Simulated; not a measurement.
K$_{3}$MnCrO$_{8}$ in space group R3m (No. 160; Pearson symbol hR13) at seven volumes, r²SCAN in a plane-wave PAW code, shape and atoms relaxed at each. One row is withheld.

```csv
V (Å³/atom),P (GPa),gap on the k-mesh (eV)
14.165,3.84,1.02
14.632,2.28,1.04
15.099,1.01,1.05
15.566,-0.01,1.07
16.033,-0.84,1.09
16.500,-1.50,1.11
16.967,?,?
```

Fit the shown pressures and predict the withheld one.

P = (3/2)B₀(x^(7/2) − x^(5/2))[1 + (3/4)(B′ − 4)(x − 1)] with x = (V₀/V)^(2/3). Least squares on the six rows gives V₀ = 15.560 Å³/atom, B₀ = 30.7 GPa, B′ = 6.15. At V = 16.967, x = 0.9439 and P = -2.03 GPa. The run itself gave -2.02 GPa.

Do the same for the gap.

A parabola in y = ln(V/V₀) gives E_g = 1.07 + (0.6)y + (1)y² eV; at y = 0.0866 that is 1.13 eV. The run gave 1.14 eV.

The workflow started from a Materials Project entry (that database holds measured and hypothetical structures alike); the Crystallography Open Database copy checked does not list it. Its standing as an ambient phase is unchecked. Symmetry was held in the r²SCAN relaxation; its stability against distortions is not shown here. The run is not spin-polarised. No Hubbard U is applied.

Potentials: the later of the program's two PAW sets.
